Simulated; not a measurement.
LaP₂Pd₂:
```cif
data_La2P4Pd4
_chemical_formula_sum 'La2 P4 Pd4'
_space_group_name_H-M_alt 'I4/mmm'
_space_group_IT_number 139
_space_group_name_Hall '-I 4 2'
_cell_length_a 4.21861
_cell_length_b 4.21861
_cell_length_c 10.00424
_cell_angle_alpha 90.000
_cell_angle_beta 90.000
_cell_angle_gamma 90.000
loop_
_atom_site_label
_atom_site_type_symbol
_atom_site_symmetry_multiplicity
_atom_site_Wyckoff_symbol
_atom_site_fract_x
_atom_site_fract_y
_atom_site_fract_z
_atom_site_occupancy
La1 La 2 a 0.00000 0.00000 0.00000 1
P1 P 4 e 0.00000 0.00000 0.38629 1
Pd1 Pd 4 d 0.00000 0.50000 0.25000 1
```
(The calculation used a cell of 5 atoms; values per cell refer to that cell.)

This is the PBE-relaxed structure.

### Question
All from PBE (plane waves, PAW), unless another level is named. Give the bulk modulus (Birch–Murnaghan fit).

### Answer
123 GPa.

### Question
What about the highest zone-centre frequency?

### Answer
371 cm⁻¹.

The workflow started from a Materials Project entry (that database holds measured and hypothetical structures alike); the Crystallography Open Database copy checked does not list it. Its standing as an ambient phase is unchecked. Symmetry was held in the PBE relaxation; of distortions, only those at the zone centre were tested. The run is not spin-polarised. As this level gives no gap, phonon frequencies hold no LO–TO term and depend on the k-mesh and smearing (Fermi–Dirac, 0.1 eV here). Spin–orbit coupling is left out wherever it is not named.

Potentials: the later of the program's two PAW sets.
